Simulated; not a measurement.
## AlIr: computed property card

AlIr:
```
AlIr
1.0
    0.00000     2.49955     2.49955
    2.49955     0.00000     2.49955
    2.49955     2.49955     0.00000
Ir Al
1 1
Direct
  0.00000   0.00000   0.00000
  0.50000   0.50000   0.50000
```

Space group Fm-3m (No. 225), rock salt; conventional cell a = 4.9991 Å, b = 4.9991 Å, c = 4.9991 Å, α = 90.00°, β = 90.00°, γ = 90.00°.

Method: plane-wave PAW PBEsol. The cell and atoms are relaxed at this level. Other levels are named where they apply.

**Cell and energy**

```json
{
 "volume_per_atom": "15.62 Å³",
 "density": "11.65 g/cm³",
 "Formation energy from the elements (no fitted shifts)": "0.040 eV/atom"
}
```

**Electronic structure**

```json
{
  "electronic_character": "no gap without spin–orbit coupling",
  "Density of states at the Fermi level": "0.04 states/eV per atom (mean over ±0.08 eV)",
  "Gap with spin–orbit coupling": "about 0.13 eV on the mesh and path"
}
```

**Mechanics**

```json
{
  "Bulk modulus (Birch–Murnaghan fit)": "168 GPa",
  "Pressure derivative B′": "4.4",
  "Elastic constants (relaxed ions, GPa)": "C11 = 345, C12 = 78.7, C44 = -87.9",
  "mechanical_stability": "unstable (C has a negative eigenvalue)"
}
```

**Phonons**

```json
{
 "highest_zone_centre_frequency": "278 cm⁻¹",
 "zone_centre_stability": "no imaginary mode at Γ"
}
```

The start of the workflow was typed in or built on a structure type; neither database checked (COD, Materials Project) lists it. This rock-salt cell is hypothetical: its negative C44 means that it would shear into another structure, and real AlIr has the CsCl structure. The PBEsol relaxation kept the symmetry of its start. The run is not spin-polarised. As this level gives no gap, shear constants depend on the k-mesh and smearing (Fermi–Dirac, 0.1 eV here). As this level gives no gap, phonon frequencies hold no LO–TO term and depend on the k-mesh and smearing (Fermi–Dirac, 0.1 eV here). The references are the lowest solids computed at this level, not always the standard phases. Scalar-relativistic: spin–orbit coupling is off unless named, which matters more the heavier the elements.

Potentials: the earlier of the program's two PAW sets. The files were generated under PBE; for other functionals the program regenerates the frozen cores, and for LDA and PBEsol the local potential too.
